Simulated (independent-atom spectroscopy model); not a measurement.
## X-ray reflectivity of AlN / Ru / GaN

Model calculation of the specular X-ray reflectivity by Parratt recursion with Névot-Croce roughness and Henke factors; no beam divergence or background; θ is the grazing angle of incidence, not 2θ. Photon energy 10000 eV; layers from the top.

```
layer  density (g/cm³)  thickness (nm)  roughness of its top (nm)
  AlN             3.11            22.5                       0.47
   Ru            12.15              13                        0.2
  GaN             6.15       substrate                       0.92
```

| θ (°) | log₁₀ R |
| --- | --- |
| 0.07 | 0.00 |
| 0.09 | 0.00 |
| 0.11 | 0.00 |
| 0.13 | -0.01 |
| 0.15 | -0.01 |
| 0.17 | -0.01 |
| 0.19 | -0.02 |
| 0.21 | -0.03 |
| 0.23 | -0.09 |
| 0.25 | -0.12 |
| 0.27 | -0.06 |
| 0.29 | -0.07 |
| 0.31 | -0.10 |
| 0.33 | -0.16 |
| 0.35 | -0.19 |
| 0.37 | -0.22 |
| 0.39 | -0.32 |
| 0.41 | -0.58 |
| 0.43 | -1.10 |
| 0.45 | -1.76 |
| 0.47 | -2.16 |
| 0.49 | -1.74 |
| 0.51 | -1.40 |
| 0.53 | -1.33 |
| 0.55 | -1.45 |
| 0.57 | -1.72 |
| 0.59 | -1.98 |
| 0.61 | -2.06 |
| 0.63 | -2.14 |
| 0.65 | -2.31 |
| 0.67 | -2.42 |
| 0.69 | -2.39 |
| 0.71 | -2.42 |
| 0.73 | -2.55 |
| 0.75 | -2.58 |
| 0.77 | -2.43 |
| 0.79 | -2.31 |
| 0.81 | -2.34 |
| 0.83 | -2.50 |
| 0.85 | -2.82 |
| 0.87 | -3.26 |
| 0.89 | -3.62 |
| 0.91 | -3.53 |
| 0.93 | -3.22 |
| 0.95 | -2.97 |
| 0.97 | -2.85 |
| 0.99 | -2.85 |
| 1.01 | -2.99 |
| 1.03 | -3.21 |
| 1.05 | -3.35 |

The reflectivity stays below one half from 0.39° on. Away from its ends the grid shows 5 minima deeper than 0.02 in log₁₀ R, and log₁₀ R is -3.4 at 1.05°.
